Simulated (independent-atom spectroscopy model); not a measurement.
Calculated: angle-resolved photoelectron peak ratio of a uniform film on a substrate, with effective attenuation lengths from TPP-2M inelastic mean free paths (nominal band gaps) corrected for elastic scattering by the single-scattering albedo, Dirac-Hartree-Slater cross sections, magic-angle geometry in the dipole approximation. Angles are from the surface normal. Film ZnSe (4.77 g/cm³) on GaN (6.15 g/cm³), photon energy 9251.7 eV, peaks Se 2s (film) and Ga 2s (substrate).

Attenuation lengths: 9.82 nm for the film peak in the film, 10.2 nm for the substrate peak in the film and 9.61 nm in the substrate.

Question: The model is R = R∞·[1 − exp(−d/(L_f cos θ))]/exp(−d/(L_s cos θ)), with L_f and L_s the lengths of the film and substrate peaks in the film, and R∞ = 0.6062 the ratio of the two bulk signals. How thick is the film?

```csv
emission angle (°),film/substrate ratio
0,0.0473
10,0.0481
20,0.0505
30,0.0549
40,0.0624
45,0.0679
50,0.0751
55,0.0847
```

Answer: d = 0.74 nm. At normal emission 1 − exp(−d/L_f) = 0.0726 and exp(−d/L_s) = 0.930, which gives R ≈ 0.0473.
